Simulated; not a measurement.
Question: Name crystals whose computed values (DFT-PBEsol with PAW potentials) fall in these windows: G_Hill (GPa) 41 to 52; Θ_D (K) 320 to 410.

Answer: 

| crystal | G_Hill (GPa) | Θ_D (K) |
|---|---|---|
| Ge, P6_3/mmc (Ge on 4e, Ge on 4f) | 47.1 | 347 |
| BePd, CsCl type | 50.3 | 363 |
| SiBi2O5, Cmc2_1 (Pearson symbol oS32) | 49.9 | 345 |
| CdO, rock salt | 48.5 | 346 |
| Cd2SnO4, Pbam (Cd on 4h, Sn on 2a, O on 4g, O on 4h) | 47.5 | 358 |
Others may fit too.

Not the usual ambient phase: Ge, P6_3/mmc (Ge on 4e, Ge on 4f). Standing as an ambient phase not checked: BePd, CsCl type; SiBi2O5, Cmc2_1 (Pearson symbol oS32); Cd2SnO4, Pbam (Cd on 4h, Sn on 2a, O on 4g, O on 4h). All cells were relaxed under the symmetry of their starts (and spin orders); stability against distortions was not tested throughout. Rows with no word on spin ran without spin polarisation. Scalar-relativistic: spin–orbit coupling is off unless named, which matters more the heavier the elements.

Potentials: the later of the program's two PAW sets.
